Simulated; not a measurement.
Input:

Input:
```yaml
crystal:
  lattice:
    - [4.0830837972, 0.0, 0.0]
    - [-2.0415418986, 3.5360542942, 0.0]
    - [0.0, 0.0, 8.0841059053]
  atoms:
    - { symbol: Ce, position: [0.3333333333, 0.6666666667, 0.752082415] }
    - { symbol: Ce, position: [0.3333333333, 0.6666666667, 0.247917585] }
    - { symbol: Si, position: [0.6666666667, 0.3333333333, 0.0] }
    - { symbol: Si, position: [0.0, 0.0, 0.5] }
    - { symbol: Si, position: [0.0, 0.0, 0.0] }
    - { symbol: Cu, position: [0.6666666667, 0.3333333333, 0.5] }
kpoints:
  mp_grid: { grid: [12, 12, 5] }
hamiltonian:
  xc: r2scan
  pseudopotentials: { kind: paw }
scf:
  occupations: { method: gaussian, width: 0.05 }
relax:
  f_tol: 0.01
  max_steps: 60
  cell: { stress_tol: 0.015 }
output: { eigenvalues: true }
```

Output (shortened):

```
Pseudopotential: Ce, paw, valence charge 12
Pseudopotential: Si, paw, valence charge 4
Pseudopotential: Cu, paw, valence charge 19
Functional definition: r2SCAN
this run first makes a single point of its starting geometry, whose open f shells choose their order, for its own SCFs to start from. `scf.lower_state_search …
Crystal: 6 atoms, lattice volume = 116.718 Å³
Basis set: ecut = 500 eV, 2987 PW (Γ), exchange–correlation on 120×120×240 points (64 copies of the dense FFT grid, shifted against one another)
Bands: 46, of which v1, the nominal top of the filled ones, is band 28 counted from 1 (27 counted from 0)
Symmetry: 12 space group operations
Space group: P-6m2 (ITA 187), of the structure as read, at distance tolerance 4.9e-5 Å
k-points: 57 of 720 (time reversal used)
Mixer restart at iter 8: flushing history
iteration 8: the lowest order of the open f orbitals that was found in this iteration's bands is taken; no other order was found there
Mixer restart at iter 12: flushing history
SCF 1 converged in 18 iterations: F = -21731.881286 eV  dr2 = 5.06e-9
this run first made a single point of its starting geometry. It occupied open shells automatically (`scf.initial_density.shell_occupations`) …
Crystal: 6 atoms, lattice volume = 116.718 Å³
Stability of the state it starts from, as read at its close in the unpolarized treatment …
SCF 2 converged in 3 iterations: F = -21731.881286 eV  dr2 = 6.00e-10
relax step   1: F+E_penalty+E_count = -21731.88128640 eV  Δ(F+E_penalty+E_count) = +0.000e0 eV  max|allowed force component| = 1.634e-2 eV/Å  Δτ_max = 0.0000 Å  P = -0.039 GPa  Ω = 116.718 Å³  (3 SCF iters, dr2 threshold 1.00e-7 eV, accepted)
Crystal: 6 atoms, lattice volume = 116.609 Å³
Basis set: ecut = 500 eV, 2975 PW (Γ), exchange–correlation on 120×120×240 points (64 copies of the dense FFT grid, shifted against one another)
SCF 3 converged in 9 iterations: F = -21731.881195 eV  dr2 = 3.13e-9
relax step   2: F+E_penalty+E_count = -21731.88119471 eV  Δ(F+E_penalty+E_count) = +9.170e-5 eV  max|allowed force component| = 4.075e-2 eV/Å  Δτ_max = 0.0044 Å  P = +0.050 GPa  Ω = 116.609 Å³  energy of the carried Pulay correction = +2.103e-5 eV  (9 SCF …
Crystal: 6 atoms, lattice volume = 116.670 Å³
SCF 4 converged in 14 iterations: F = -21731.881327 eV  dr2 = 3.26e-12
relax step   3: F+E_penalty+E_count = -21731.88132706 eV  Δ(F+E_penalty+E_count) = -4.066e-5 eV  max|allowed force component| = 2.263e-5 eV/Å  Δτ_max = 0.0012 Å  P = -0.001 GPa  Ω = 116.670 Å³  energy of the carried Pulay correction = +9.407e-6 eV  (14 SCF iters, accepted)
Crystal: 6 atoms, lattice volume = 116.670 Å³
SCF 5 converged in 7 iterations: F = -21731.881315 eV  dr2 = 3.25e-12
relax step   4: F+E_penalty+E_count = -21731.88131500 eV  Δ(F+E_penalty+E_count) = +1.206e-5 eV  max|allowed force component| = 2.023e-5 eV/Å  Δτ_max = 0.0000 Å  P = -0.001 GPa  Ω = 116.670 Å³  stress off target by 3.03e-3 GPa  SCF on the basis re-selected at …
SCF converged after 7 iterations
Free energy (F): -21731.881315 eV
Harris-Foulkes:  -21731.881315 eV  (|F-HF|=3.64e-12)
Internal energy: -21731.873718 eV  (E = F + TS)
E sigma→0 (E₀):  -21731.877517 eV
Entropy (-TS):   -0.007597 eV (-1.266 meV/atom)
Fermi energy:    12.671888 eV
--- Per-component energies (eV) ---
  E_band       = -456.227710
  E_kinetic    = 1180.725460
  E_local      = -7236.804276  (includes V_loc(G=0)·N_el)
  E_nonlocal   = 354.636525
  E_hartree    = 3216.475711
  E_xc         = -687.027944
  E_vxc        = -843.872805  (∫ρ·V_xc dr)
  E_paw        = -14215.680627  (= ΣΔE_a)
  E_vpaw       = -389.104534  (= ΣTr[D̂ρ^β])
  E_aug_tail   = 0.000165  (compensation charges beyond the density's cutoff)
  E_vtau       = 45.240325  (kinetic-family band-sum trace: ∫τ·v_τ [+ j·A + Jᵃ·Aᵃ] dr)
  E_ewald      = -4343.833079
  E_core_change = -0.365654  (= ΣΔE_core)
  E_smearing   = -0.007597  (= −TS)
  E_closure    =  0.000000  (closes the sum)
  Σ components = -21731.881315   (vs F -21731.881315, Δ=0.00e0)
--- Forces (eV/Å), atoms counted from 1 ---
  atom   1  Ce     0.00000000     0.00000000     0.00002023
  atom   2  Ce     0.00000000     0.00000000    -0.00002023
  atom   3  Si     0.00000000     0.00000000     0.00000000
  atom   4  Si     0.00000000     0.00000000     0.00000000
  atom   5  Si     0.00000000     0.00000000     0.00000000
  atom   6  Cu     0.00000000     0.00000000     0.00000000
  max |Σ_I F_I| component: 9.97e-17 eV/Å
--- Stress (GPa, compression-positive) ---
       -0.000306       0.000000       0.000000
        0.000000      -0.000306       0.000000
        0.000000       0.000000      -0.003027
  P = ⅓ Tr σ = -0.0012 GPa (-0.012 kbar)
--- Band table (eV; the first three rows and the last of 57) ---
  k-point 0: bands = ["-104.4369", "-60.2663", "-60.2663", "-60.1849", "-23.1772", "-23.1490", "-6.1108", "-5.5111", "-5.3462", "-5.3462", "-5.2953", "-5.2953", "1.1737", "3.9665", "7.8767", "8.3061", "8.3061", "9.0880", "9.1148", "9.1148", "9.5587", …
  k-point 1: bands = ["-104.4369", "-60.2663", "-60.2663", "-60.1849", "-23.1746", "-23.1516", "-6.0619", "-5.5710", "-5.3416", "-5.3416", "-5.3000", "-5.3000", "1.2382", "3.8457", "8.0656", "8.3121", "8.3121", "9.0968", "9.0968", "9.1655", "9.5816", …
  k-point 2: bands = ["-104.4369", "-60.2663", "-60.2663", "-60.1849", "-23.1679", "-23.1583", "-5.9384", "-5.7122", "-5.3300", "-5.3300", "-5.3118", "-5.3118", "1.3512", "3.6509", "8.3218", "8.3218", "8.3608", "9.0709", "9.0709", "9.5121", "9.6153", …
  k-point 56: bands = ["-104.4369", "-60.2664", "-60.2664", "-60.1849", "-23.1209", "-23.1125", "-5.7279", "-5.7113", "-5.6951", "-5.6805", "-5.6620", "-5.5489", "3.7855", "3.7943", "4.9783", "7.5902", "7.7825", "8.8130", "8.9337", "9.2011", "9.2789", …
--- Relaxed structure (3 steps of the walk, 2 accepted, 1 SCFs on fresh bases) ---
  F+E_penalty+E_count = -21731.88131500 eV   max|allowed force component| = 2.023e-5 eV/Å   (the final SCF, on the basis selected at the relaxed cell)
  cell:  # Å, volume = 116.6695 Å³
    - [4.083101003940934, 0.0, 0.0]
    - [-2.041550501970467, 3.5360691956305943, 0.0]
    - [0.0, 0.0, 8.080654028310898]
  atoms:
    - { symbol: Ce, position: [0.3333333333333333, 0.6666666666666666, 0.752235800258564] }
    - { symbol: Ce, position: [0.3333333333333333, 0.6666666666666666, 0.2477641997414357] }
    - { symbol: Si, position: [0.6666666666666666, 0.3333333333333333, 0.0] }
    - { symbol: Si, position: [0.0, 0.0, 0.49999999999999994] }
    - { symbol: Si, position: [0.0, 0.0, 0.0] }
    - { symbol: Cu, position: [0.6666666666666666, 0.3333333333333333, 0.49999999999999994] }
```

Cost: around 7 core-minutes (rough) on shared cores.

The first step of the workflow began from a Materials Project structure, measured or hypothetical; the Crystallography Open Database copy checked does not list it. With Si and Cu taken as one species the cell has the higher symmetry P6/mmm, so it may be an ordered model of a mixed-site phase. Whether it is the stable phase at ambient conditions was not checked. Symmetry was held in the r²SCAN relaxation; its stability against distortions is not shown here. No spin polarisation was allowed. The 4f shell is in the valence. No Hubbard U is applied. Spin–orbit coupling is left out wherever it is not named.

Potentials: the later of the program's two PAW sets.

The program is a plane-wave DFT code.
